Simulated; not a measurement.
This CdTe structure is the end of a relaxation. It was relaxed at this level from a Materials Project cell.

These are results of an electronic-structure code, DFT PBE, scalar-relativistic, plane waves, PAW, not measurements. Cutoff 420 eV, Γ-centred mesh, Gaussian smearing, no spin polarisation.

```
Cd Te
1.0
     4.67475    0.00000    0.00000
    -2.33737    4.04845    0.00000
     0.00000    0.00000    7.66608
Cd Te
2 2
Direct
  0.33333 0.66667 0.49976
  0.66667 0.33333 0.99976
  0.66667 0.33333 0.62524
  0.33333 0.66667 0.12524
```

Formation energies are uncorrected and refer to the elements' standard structures at the same level.

Task: Find its symmetry and describe it.

Result: P6_3mc (No. 186), the wurtzite type. Conventional cell: a = 4.675 Å, c = 7.666 Å. Cd is surrounded by 4 Te at 2.87 Å; Te is surrounded by 4 Cd at 2.87 Å.

Task: How far does it lie from the elements in energy?

Result: −0.461 eV/atom. A negative formation energy is needed for stability but isn't enough: competing phases decide.

Task: Is it a metal?

Result: No, the gap on the 10×10×6 mesh is 0.61 eV.

The last run used a 10×10×6 mesh (in the run's order of axes) for its 4-atom cell and Gaussian smearing of 0.02 eV. The end has Cmc2_1 (No. 36) at a tolerance of 0.01 Å; the cell shown is made exact in the group found at 0.02 Å. Spin–orbit coupling, which can matter for Te, is left out. Kohn–Sham gaps at this level usually fall short of measured ones. The missing spin–orbit coupling can work the other way here. The reference form of Te is held partly by dispersion forces, which this level lacks. Symmetry constrained the relaxation, so the result can be a saddle point.

Wall-clock times with 4 atoms in the input, where recorded: PBE single point, 24 s; PBE cell relaxation, 12 min. They ran on one thread of Intel Xeon at 2.5 GHz (Skylake/Cascade Lake). Launch command: `dft run input.yaml --threads 1 --pin off --max-ram 2560MiB --backend cpu --events-out ev --progress --plain --runs-dir out`. This isn't a like-for-like benchmark. The hosts were shared, and the program was a development build.
